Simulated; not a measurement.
Polymorphs of HfO2, each relaxed with DFT-HSE06 with PAW potentials:

A: P2_1/c
a = 5.127 Å, b = 5.175 Å, c = 5.301 Å, α = γ = 90.00°, β = 99.56°

```tsv
atom	site	symmetry	x	y	z
Hf	4e	1	0.2755	0.4585	0.2078
O	4e	1	0.0684	0.1699	0.3477
O	4e	1	0.5502	0.2428	0.0219
```

B: fluorite (Fm-3m)
a = b = c = 5.0561 Å, α = β = γ = 90.00°

| atom | site | symmetry | x | y | z |
|---|---|---|---|---|---|
| Hf | 4a | m-3m | 0.0000 | 0.0000 | 0.0000 |
| O | 8c | -43m | 0.2500 | 0.2500 | 0.2500 |

C: Pca2_1
a = 5.2446 Å, b = 5.0342 Å, c = 5.0615 Å, α = β = γ = 90.00°

| atom | site | symmetry | x | y | z |
|---|---|---|---|---|---|
| Hf | 4a | 1 | 0.0326 | 0.2667 | 0.2399 |
| O | 4a | 1 | 0.3656 | 0.0688 | 0.3824 |
| O | 4a | 1 | 0.2318 | 0.5375 | 0.4907 |

Task: Rank these by energy per atom at 0 K (lowest first), as HSE06 gives it.

Result: A (+0 meV/atom), C (+24 meV/atom), B (+76 meV/atom)

Task: Give each one's gap.

Result: A 5.72 eV; B 5.41 eV; C 6.08 eV.

Not the usual ambient phase: B and C. All cells were relaxed under the symmetry of their starts (and spin orders); stability against distortions was not tested throughout. Rows with no word on spin ran without spin polarisation. Spin–orbit coupling is left out wherever it is not named.

Potentials: the later of the program's two PAW sets.
